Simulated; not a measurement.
Simulated powder pattern, Fe Kα, λ = 1.93735 Å (kinematic, ideal powder, no thermal factors, no anomalous dispersion; the 30 strongest lines at most, above 1 %, up to 2θ = 90°):

```json
[
 {"2θ (°)": "17.59", "d (Å)": "6.336", "I/Imax (%)": "1.1"},
 {"2θ (°)": "35.52", "d (Å)": "3.176", "I/Imax (%)": "7.9"},
 {"2θ (°)": "35.61", "d (Å)": "3.168", "I/Imax (%)": "17"},
 {"2θ (°)": "39.90", "d (Å)": "2.839", "I/Imax (%)": "100"},
 {"2θ (°)": "51.18", "d (Å)": "2.243", "I/Imax (%)": "31"},
 {"2θ (°)": "54.60", "d (Å)": "2.112", "I/Imax (%)": "2.5"},
 {"2θ (°)": "63.79", "d (Å)": "1.833", "I/Imax (%)": "23"},
 {"2θ (°)": "66.84", "d (Å)": "1.759", "I/Imax (%)": "19"},
 {"2θ (°)": "75.19", "d (Å)": "1.588", "I/Imax (%)": "1.1"},
 {"2θ (°)": "75.24", "d (Å)": "1.587", "I/Imax (%)": "13"},
 {"2θ (°)": "75.40", "d (Å)": "1.584", "I/Imax (%)": "3.9"},
 {"2θ (°)": "77.94", "d (Å)": "1.540", "I/Imax (%)": "15"},
 {"2θ (°)": "86.06", "d (Å)": "1.419", "I/Imax (%)": "7.4"},
 {"2θ (°)": "86.21", "d (Å)": "1.418", "I/Imax (%)": "3.6"},
 {"2θ (°)": "88.80", "d (Å)": "1.385", "I/Imax (%)": "4.1"}
]
```

The pattern belongs to a structure relaxed with DFT-LDA with PAW potentials.

**Question.** Pick the material that matches.
(A) Li, bcc (W type)
(B) TiTe2, CdI2 type
(C) Tb, hcp (Mg type)
(D) Nb, bcc (W type)

**Answer.** B, TiTe2, CdI2 type

**Question.** Give the lattice parameters.

**Answer.** a = 3.667 Å, c = 6.336 Å.

Space group P-3m1 (CdI2 type). The cell was relaxed with LDA under the symmetry of its start; of distortions, only those at the zone centre were tested. The run is not spin-polarised. A crystal of weakly bound layers computed without a dispersion correction: the cell and the soft elastic constants depend strongly on that. Scalar-relativistic: spin–orbit coupling is off unless named, which matters more the heavier the elements.

Potentials: the later of the program's two PAW sets.
